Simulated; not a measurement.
## Calculated Mg-25 NMR of the central transition for NaYMg₁₄O₁₆

Cell: a computed structure from the Materials Project (it need not be an observed phase), taken as it stands.

Space group Pmmm (No. 47); a = 4.3457, b = 8.6339, c = 8.7242 Å.

| site | Wyckoff | site symmetry | x | y | z |
| --- | --- | --- | --- | --- | --- |
| Na | 1c | mmm | 0.0000 | 0.0000 | 0.5000 |
| Y | 1a | mmm | 0.0000 | 0.0000 | 0.0000 |
| Mg3 | 1e | mmm | 0.0000 | 0.5000 | 0.0000 |
| Mg4 | 1g | mmm | 0.0000 | 0.5000 | 0.5000 |
| Mg5 | 2s | mm2 | 0.5000 | 0.0000 | 0.2677 |
| Mg7 | 2t | mm2 | 0.5000 | 0.5000 | 0.2534 |
| Mg9 | 2o | m2m | 0.5000 | 0.2615 | 0.0000 |
| Mg10 | 2p | m2m | 0.5000 | 0.2478 | 0.5000 |
| Mg13 | 4u | m.. | 0.0000 | 0.2542 | 0.2605 |
| O17 | 2m | m2m | 0.0000 | 0.2609 | 0.0000 |
| O18 | 2n | m2m | 0.0000 | 0.2661 | 0.5000 |
| O21 | 4v | m.. | 0.5000 | 0.2492 | 0.2474 |
| O25 | 1b | mmm | 0.5000 | 0.0000 | 0.0000 |
| O26 | 1d | mmm | 0.5000 | 0.0000 | 0.5000 |
| O27 | 1f | mmm | 0.5000 | 0.5000 | 0.0000 |
| O28 | 1h | mmm | 0.5000 | 0.5000 | 0.5000 |
| O29 | 2q | mm2 | 0.0000 | 0.0000 | 0.2491 |
| O31 | 2r | mm2 | 0.0000 | 0.5000 | 0.2471 |

One atom of each set is listed.

Method: Kohn–Sham DFT, r2SCAN, plane waves and PAW, scalar-relativistic, 500 eV cutoff, Γ-centred 5×3×3 k-points, Fermi–Dirac smearing 0.02 eV.

Mg-25 has I = 5/2 and Q = 199.4 mb (Pyykkö 2018); at 14.1 T its Larmor frequency is ν₀ = 36.8 MHz. Only the quadrupole interaction is simulated: positions count from each site's isotropic chemical shift, and shift anisotropy, dipolar and J coupling are left out, though they dominate static lines narrower than about 10 kHz.

**Question.** Give C_Q, η, the quadrupolar product P_Q = |C_Q|(1 + η²/3)^½, the second-order isotropic shift and the breadth of the pattern (static powder) for each Mg site.

**Answer.** 

| site | first shell | C_Q (MHz) | η | P_Q (MHz) | δ_QIS (ppm) | breadth (kHz) |
| --- | --- | --- | --- | --- | --- | --- |
| Mg3 | 6 O at 2.06–2.17 Å | -5.17 | 0.46 | 5.35 | -127 | 32.1 |
| Mg4 | 6 O at 2.02–2.21 Å | -12.0 | 0.27 | 12.2 | -658 | 153 |
| Mg5 | 6 O at 2.03–2.34 Å | -1.43 | 1.00 | 1.65 | -12.0 | 3.32 |
| Mg7 | 6 O at 2.15–2.21 Å | 0.408 | 0.26 | 0.413 | -0.756 | 0.174 |
| Mg9 | 6 O at 2.06–2.26 Å | 1.49 | 0.37 | 1.52 | -10.3 | 2.51 |
| Mg10 | 6 O at 2.14–2.20 Å | 3.20 | 0.65 | 3.41 | -51.7 | 13.8 |
| Mg13 | 6 O at 2.09–2.27 Å | -0.770 | 0.89 | 0.866 | -3.33 | 0.915 |

δ_QIS = −(ν_Q²/30ν₀²)[I(I+1) − 3/4](1 + η²/3) × 10⁶ ppm with ν_Q = 3|C_Q|/[2I(2I−1)]; it falls as 1/B₀² in ppm, and the breadth as 1/B₀ in kHz.

At this cell the r2SCAN pressure is -5 GPa, so with r2SCAN the cell would shrink if it were relaxed. The entry's cell may itself be off.

Run time: the run behind this (32 atoms in its input) needed 84 s of wall time on one thread of Intel Xeon Platinum 8375C (Ice Lake). Command: `dft run input.yaml --threads 1 --pin off --max-ram 2560MiB --backend cpu --events-out ev --progress --plain --runs-dir out`. The host was shared, so the time is rough. The program was a development build.
